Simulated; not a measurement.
Total density of states per atom from PBE in a plane-wave PAW code, in 0.25 eV bins, energy from the Fermi level:

```csv
E (eV),states/eV/atom
-7.85,0.00
-7.60,0.00
-7.35,0.00
-7.10,0.00
-6.85,0.00
-6.60,0.02
-6.35,0.09
-6.10,0.25
-5.85,0.51
-5.60,0.84
-5.35,0.52
-5.10,0.73
-4.85,0.59
-4.60,0.52
-4.35,0.93
-4.10,0.89
-3.85,0.82
-3.60,0.97
-3.35,0.46
-3.10,0.55
-2.85,1.09
-2.60,0.60
-2.35,0.99
-2.10,1.26
-1.85,1.20
-1.60,0.55
-1.35,0.72
-1.10,0.71
-0.85,0.53
-0.60,0.42
-0.35,0.46
-0.10,0.89
0.15,1.07
0.40,1.23
0.65,0.55
0.90,0.29
1.15,0.27
1.40,0.35
1.65,0.13
1.90,0.00
2.15,0.00
2.40,0.02
2.65,0.09
2.90,0.20
3.15,0.46
3.40,1.04
3.65,0.62
3.90,0.61
4.15,1.20
4.40,1.77
4.65,0.10
```

**Question.** Which of these materials gives this?
A. MoN, rock salt
B. SiRh, P-6m2 (Rh on 1a, Si on 1f)
C. GaN, CsCl type
D. ScRhN2, R-3m (Sc on 3b, Rh on 3a, N on 6c)

**Answer.** D, ScRhN2, R-3m (Sc on 3b, Rh on 3a, N on 6c). Within 0.5 eV of the Fermi level: Rh 4d 44 %, N 2p 39 %, Sc 3d 11 %. Projections are on Löwdin-orthogonalised atomic valence shells; empty p or d shells of many metals are not among them.

The start of the workflow was typed in or built on a structure type; neither database checked (COD, Materials Project) lists it. Whether it is the stable phase at ambient conditions was not checked. Symmetry was held in the PBE relaxation; whether a distortion lowers the energy is not shown. The workflow began spin-polarised and lost its moments. Spin–orbit coupling is left out wherever it is not named.

Potentials: the later of the program's two PAW sets.
